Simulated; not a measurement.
A decomposition energy, worked out: BeCd4Te

Level of theory: DFT PBE, scalar-relativistic, plane waves, PAW. Settings: cutoff 420 eV, Γ-centred meshes spaced at most about 0.3 Å⁻¹, and about 0.25 Å⁻¹ or finer for metals (2π included), Gaussian smearing. No spin polarisation.

Energies over the elements count from the elements' standard structures at the same level, with no fitted energy shifts.

These are static total energies at zero pressure. Spin–orbit coupling, which can matter for Te, is left out. The reference form of Te is held partly by dispersion forces, which this level lacks.

A trial structure of BeCd4Te (reached from: VCrB4 type (P6/mmm); relaxed: space group P6/mmm (No. 191), a = 4.768 Å, c = 7.339 Å) has a formation energy of 0.408 eV/atom. At its composition the lowest mixture among the elements and 3 reference phases computed alike (others may be missing) consists of these:

```json
{"phase": "Be (solid)", "source": "element", "ΔE_f (eV/atom)": "0.000"}
{"phase": "Cd (solid)", "source": "element", "ΔE_f (eV/atom)": "-0.006"}
{"phase": "CdTe (F-43m)", "source": "COD", "ΔE_f (eV/atom)": "-0.464"}
```

The lowest database cell of Cd (-0.006) lies slightly below the reference, hence the non-zero entry.

Q: Write the balanced decomposition and find its energy per atom, per formula unit and per mole of formula units.

A: Balancing Be, Cd and Te gives BeCd4Te → Be + 3 Cd + CdTe. The left side holds 6 atoms, and the products take 1/6 (Be), 3/6 (Cd) and 2/6 (CdTe) of them. The mixture therefore lies at 1/6 × (0.000) + 3/6 × (-0.006) + 2/6 × (-0.464) = -0.158 eV/atom. The reaction energy is -0.158 − (0.408) = -0.566 eV/atom. Times 6 atoms that is -3.396 eV per BeCd4Te, and times 96.485 it is -328 kJ per mole of BeCd4Te. Decomposition is downhill, so the trial structure is unstable against this mixture.
